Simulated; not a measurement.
**Relaxing Ti$_{16}$Pb**

Theory: DFT PBEsol, scalar-relativistic, plane waves, PAW. Settings: 420 eV cutoff, 4×4×4 k-mesh, shifted by half a step, Gaussian smearing of 0.10 eV, no spin polarisation.

What was changed: Pb on a Ti site beside a Ti vacancy, charge +0, atoms relaxed.

Spin-orbit coupling is left out, which matters for the bands and energies of heavy elements.


Spin polarisation was left out.

Command:

```bash
dft run input.yaml --threads 4 --pin off --max-ram 10240MiB --backend cpu --events-out ev --progress --plain --runs-dir out
```

Input:

```yaml
crystal:
  lattice:
    - [4.3506528002, -2.5118505654, -4.5909904469]
    - [-4.3506528002, -2.5118505654, -4.5909904469]
    - [0.0, 5.0237011307, -4.5909904469]
  atoms:
    - { symbol: Pb, position: [0.1388888889, 0.4722222222, 0.1388888889] }
    - { symbol: Ti, position: [0.8055555556, 0.4722222222, 0.4722222222] }
    - { symbol: Ti, position: [0.4722222222, 0.1388888889, 0.1388888889] }
    - { symbol: Ti, position: [0.4722222222, 0.4722222222, 0.8055555556] }
    - { symbol: Ti, position: [0.1388888889, 0.1388888889, 0.4722222222] }
    - { symbol: Ti, position: [0.8055555556, 0.8055555556, 0.1388888889] }
    - { symbol: Ti, position: [0.8055555556, 0.1388888889, 0.8055555556] }
    - { symbol: Ti, position: [0.4722222222, 0.8055555556, 0.4722222222] }
    - { symbol: Ti, position: [0.1388888889, 0.8055555556, 0.8055555556] }
    - { symbol: Ti, position: [0.1944444444, 0.1944444444, 0.8611111111] }
    - { symbol: Ti, position: [0.8611111111, 0.1944444444, 0.1944444444] }
    - { symbol: Ti, position: [0.5277777778, 0.8611111111, 0.8611111111] }
    - { symbol: Ti, position: [0.5277777778, 0.1944444444, 0.5277777778] }
    - { symbol: Ti, position: [0.1944444444, 0.8611111111, 0.1944444444] }
    - { symbol: Ti, position: [0.8611111111, 0.8611111111, 0.5277777778] }
    - { symbol: Ti, position: [0.5277777778, 0.5277777778, 0.1944444444] }
    - { symbol: Ti, position: [0.1944444444, 0.5277777778, 0.5277777778] }
basis:
  ecutwfc: 420
  xc_grid: 2
kpoints:
  mp_grid: { grid: [4, 4, 4], shift: [0.5, 0.5, 0.5] }
hamiltonian:
  xc: pbesol
scf:
  occupations: { method: gaussian, width: 0.1 }
output:
  forces: true
  stress: false
  eigenvalues: true
  write_density: true
  write_potential: true
  elf: true
  volumetric_format: npy
relax:
  adjacent_minimum: "off"
  f_tol: 0.02
  max_steps: 60
```

F is the free energy.

Steps:

| step | F − F(1) (eV) | largest force component (eV/Å) |
| --- | --- | --- |
| 1 | 0.0000 | 0.710 |
| 2 | -0.2654 | 0.357 |
| 3 | -0.2980 | 0.238 |
| 4 | -0.3179 | 0.169 |
| 5 | -0.3300 | 0.021 |
| 6 | -0.3300 | 0.021 |
| 7 | -0.3303 | 0.009 |

Relaxed structure:

```yaml
crystal:
  lattice:
    - [4.35065, -2.51185, -4.59099]
    - [-4.35065, -2.51185, -4.59099]
    - [0.00000, 5.02370, -4.59099]
  atoms:
    - { symbol: Pb, position: [0.12393, 0.46945, 0.12393] }
    - { symbol: Ti, position: [0.80808, 0.48294, 0.48507] }
    - { symbol: Ti, position: [0.47305, 0.13185, 0.14024] }
    - { symbol: Ti, position: [0.48507, 0.48294, 0.80808] }
    - { symbol: Ti, position: [0.14024, 0.13185, 0.47305] }
    - { symbol: Ti, position: [0.79983, 0.80536, 0.13874] }
    - { symbol: Ti, position: [0.81120, 0.14371, 0.81120] }
    - { symbol: Ti, position: [0.47024, 0.80515, 0.47024] }
    - { symbol: Ti, position: [0.13874, 0.80536, 0.79983] }
    - { symbol: Ti, position: [0.20009, 0.18936, 0.84634] }
    - { symbol: Ti, position: [0.84634, 0.18936, 0.20009] }
    - { symbol: Ti, position: [0.52871, 0.86950, 0.85166] }
    - { symbol: Ti, position: [0.53679, 0.20504, 0.53679] }
    - { symbol: Ti, position: [0.19174, 0.85470, 0.19174] }
    - { symbol: Ti, position: [0.85166, 0.86950, 0.52871] }
    - { symbol: Ti, position: [0.52610, 0.51808, 0.20707] }
    - { symbol: Ti, position: [0.20707, 0.51808, 0.52610] }
```

The run converged. It took 55 s on 4 threads of AMD EPYC 9R45 96-Core Processor (Zen 5), with other jobs on the host, peak memory 1.4 GiB.